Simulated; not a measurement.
Zn$_{3}$InGaO$_{6}$ in space group R3m (No. 160; Pearson symbol hR11) under volume change, r²SCAN (plane waves, PAW), shape and atoms relaxed at each volume.

```json
[
 {"V (Å³/atom)": "10.687", "E − E(relaxed) (meV/atom)": "58.9", "P (GPa)": "19.45", "gap on the k-mesh (eV)": "1.82"},
 {"V (Å³/atom)": "11.039", "E − E(relaxed) (meV/atom)": "24.7", "P (GPa)": "11.88", "gap on the k-mesh (eV)": "1.73"},
 {"V (Å³/atom)": "11.392", "E − E(relaxed) (meV/atom)": "5.8", "P (GPa)": "5.46", "gap on the k-mesh (eV)": "1.65"},
 {"V (Å³/atom)": "11.744", "E − E(relaxed) (meV/atom)": "0.0", "P (GPa)": "0.00", "gap on the k-mesh (eV)": "1.56"},
 {"V (Å³/atom)": "12.096", "E − E(relaxed) (meV/atom)": "5.2", "P (GPa)": "-4.64", "gap on the k-mesh (eV)": "1.47"},
 {"V (Å³/atom)": "12.448", "E − E(relaxed) (meV/atom)": "19.9", "P (GPa)": "-8.57", "gap on the k-mesh (eV)": "1.39"},
 {"V (Å³/atom)": "12.801", "E − E(relaxed) (meV/atom)": "42.5", "P (GPa)": "-11.90", "gap on the k-mesh (eV)": "1.31"}
]
```

What does a third-order Birch–Murnaghan fit give for V₀, B₀ and B′?

V₀ = 11.74 Å³/atom, B₀ = 167 GPa, B′ = 4.4.

How does the gap respond to pressure near equilibrium?

dE_g/d ln V ≈ -2.9 eV, so dE_g/dP = −(dE_g/d ln V)/B₀ ≈ 17 meV/GPa (for the gap sampled on this mesh).

The first step of the workflow began from a Materials Project structure, measured or hypothetical; the Crystallography Open Database copy checked does not list it. Its standing as an ambient phase is unchecked. The r²SCAN relaxation kept the symmetry of its start; whether a distortion lowers the energy is not shown. Scalar-relativistic: spin–orbit coupling is off unless named, which matters more the heavier the elements.

Potentials: the later of the program's two PAW sets.
